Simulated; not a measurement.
**Ta2N2O: competing structures**

All numbers below come from an electronic-structure code, DFT PBE, scalar-relativistic, plane waves, PAW. Settings: cutoff 420 eV, Γ-centred meshes spaced at most about 0.3 Å⁻¹, and about 0.25 Å⁻¹ or finer for metals (2π included), Gaussian smearing. No spin polarisation.

Energies over the elements count from the elements' standard structures at the same level (N₂, O₂ as molecules), with no fitted energy shifts.

All energies are static (0 K, no zero-point motion). Only the structures computed here compete, so a lower one can exist. Spin–orbit coupling, which can matter for Ta, is left out.

Invented guesses were relaxed alike, and ends that match in structure were merged. ΔE counts from the first row. Coordination counts N or O atoms around Ta (for each partner element, those within 1.25 times its shortest distance or 1.15 times the sum of covalent radii, where it is the nearest in units of that sum or under 1.3; a plus sign parts groups by distance over the sum of covalent radii; a slash parts the counts of unlike sites). The ends were matched against large subsets of the Crystallography Open Database and the Materials Project, so a missing match doesn't prove that a structure is unreported.

| # | reached from | type and space group | atoms | Å³/atom | coordination | ΔE (meV/atom) | gap on mesh (eV) | in databases |
| --- | --- | --- | --- | --- | --- | --- | --- | --- |
| 1 | BaGa2H2 type (P-3m1) | P-3m1 (No. 164) | 5 | 10.4 | Ta 8 | 0 | 0.00 | no match |
| 2 | LaAs2Rh2 type (P4/nmm) | P4/nmm (No. 129) | 10 | 11.5 | Ta 5/8 | 66 | 0.00 | no match |
| 3 | CsFe2P2 type (I4/mmm) | I4/mmm (No. 139) | 5 | 12.1 | Ta 4+4+1 | 491 | 0.00 | no match |
| 4 | PrAg2Ge2 type (I4/mmm) | I4/mmm (No. 139) | 5 | 12.2 | Ta 4+4 | 625 | 0.00 | no match |
| 5 | CeMg2Si2 type (P4/mmm) | P4/mmm (No. 123) | 5 | 10.8 | Ta 4+4 | 1041 | 0.00 | no match |
| 6 | CeMg2Si2 type (P4/mmm) | P4/mmm (No. 123) | 5 | 12.0 | Ta 4+4 | 1062 | 0.00 | no match |

The lowest: Space group P-3m1 (No. 164), trigonal, a = 3.722 Å, c = 4.335 Å. Around Ta lie 5 N at 2.12–2.22 Å, 3 O at 2.36 Å and 3 Ta at 2.91 Å; N has 5 Ta at 2.12–2.22 Å and 3 O at 2.48 Å; around O lie 6 Ta at 2.36 Å and 6 N at 2.48 Å. Its energy over the elements is −1.28 eV/atom. Whether it is stable depends on the other phases of the system, which aren't compared here. An observed structure of this formula, if there is one, may be missing.

```
Ta N O
1.0
     3.72230    0.00000    0.00000
    -1.86115    3.22361    0.00000
     0.00000    0.00000    4.33487
Ta N O
2 2 1
Direct
  0.33333 0.66667 0.77438
  0.66667 0.33333 0.22562
  0.33333 0.66667 0.28570
  0.66667 0.33333 0.71430
  0.00000 0.00000 0.00000
```

The second: Space group P4/nmm (No. 129), tetragonal, a = 3.887 Å, c = 7.619 Å. Ta on a site of symmetry -4m2 has 4 N at 2.24 Å, 4 O at 2.29 Å and 4 Ta at 2.75 Å; Ta on a site of symmetry 4mm has 1 N at 1.93 Å and 4 N at 2.09 Å; around N on a site of symmetry -4m2 lie 4 Ta at 2.09 Å; O has 4 Ta at 2.29 Å, 1 N at 2.33 Å and 4 N at 2.75 Å; 1 more site not described. Counting N or O atoms around Ta, the first has Ta 8 and the second has Ta 5/8. Shaken at random and relaxed again, row 1 came back. Cells without such a test can be saddle points. Some candidate types were left out of the draw beforehand, so a known form may be missing.
